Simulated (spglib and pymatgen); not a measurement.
Na structure problem

```
Na
1.0
    3.68877     0.00000     0.00000
   -1.84439     3.19457     0.00000
    0.00000     0.00000     6.26919
Na
2
Cartesian
  0.00000   2.12971   1.56730
  1.84439   1.06486   4.70189
```

Question: Compute the reciprocal basis b1, b2, b3 (a_i·b_j = 2π δ_ij).

Answer: rows in 1/Å:
```
1.7033  0.9834  0.0000
0.0000  1.9668  0.0000
0.0000  0.0000  1.0022
```

Zone volume 3.358 Å⁻³.

Question: Reduce the Γ-centred 7×7×4 Monkhorst–Pack mesh by symmetry and time reversal: how many points are left?

Answer: 24 of 196.

Question: Give a standard band path and its points in this reciprocal basis.

Answer: One answer among several that fit: the path of Hinuma et al. (seekpath, lattice type hP2): Γ–M, M–K, K–Γ, Γ–A, A–L, L–H, H–A, L–M, H–K.

```json
[
 {"point": "Γ", "k1": "0.0000", "k2": "0.0000", "k3": "0.0000"},
 {"point": "M", "k1": "0.5000", "k2": "0.0000", "k3": "0.0000"},
 {"point": "K", "k1": "0.3333", "k2": "0.3333", "k3": "0.0000"},
 {"point": "A", "k1": "0.0000", "k2": "0.0000", "k3": "0.5000"},
 {"point": "L", "k1": "0.5000", "k2": "0.0000", "k3": "0.5000"},
 {"point": "H", "k1": "0.3333", "k2": "0.3333", "k3": "0.5000"}
]
```

Structure: Materials Project mp-10172, relaxed with DFT. Worked out with spglib and pymatgen to 0.01 Å.
